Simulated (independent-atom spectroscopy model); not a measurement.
Neutron scattering length density of BaAu₂

Material: BaAu₂, density 10.726 g/cm³ (from a cell in the Crystallography Open Database). Computed from tabulated neutron scattering lengths and cross sections; absorption goes as the wavelength, and magnetic scattering is left out.

Wavelength 0.5 Å.

| Item | Value |
| --- | --- |
| Scattering length density | 2.54 × 10⁻⁶ Å⁻² |
| Critical q | 0.0113 Å⁻¹ |
| Absorption coefficient | 0.670 cm⁻¹ |
| Incoherent coefficient | 0.0123 cm⁻¹ |
| N × coherent cross section (no crystal structure) | 0.217 cm⁻¹ |
| 1/e length, absorption and incoherent | 14.7 mm |
| X-ray scattering length density at Cu Kα (rₑNΣf₁, Henke) | 70.2 × 10⁻⁶ Å⁻² |
